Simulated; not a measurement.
A starting guess for Cu3Au:

```
CELL_PARAMETERS angstrom
      3.74000     0.00000     0.00000
      0.00000     3.74000     0.00000
      0.00000     0.00000     3.74000
ATOMIC_POSITIONS crystal
  Au 0.00000 0.00000 0.00000
  Cu 0.00000 0.50000 0.50000
  Cu 0.50000 0.00000 0.50000
  Cu 0.50000 0.50000 0.00000
```

Task: What pressure does PBEsol in a plane-wave PAW code find here?

Result: -3.4 GPa.

Task: Cell and atoms are relaxed under the start's symmetry. What changes?

Result: The volume shrinks by 2.1 % and the energy changes by -3 meV/atom; space group Pm-3m. Structure at the end of this first relaxation, on a coarse k-mesh:
```
CELL_PARAMETERS angstrom
      3.71363     0.00000     0.00000
      0.00000     3.71363     0.00000
      0.00000     0.00000     3.71363
ATOMIC_POSITIONS crystal
  Au 0.00000 0.00000 0.00000
  Cu 0.00000 0.50000 0.50000
  Cu 0.50000 0.00000 0.50000
  Cu 0.50000 0.50000 0.00000
```

The PBEsol relaxation kept the symmetry of its start. No spin polarisation was allowed. Scalar-relativistic: spin–orbit coupling is off unless named, which matters more the heavier the elements.

Potentials: the later of the program's two PAW sets.
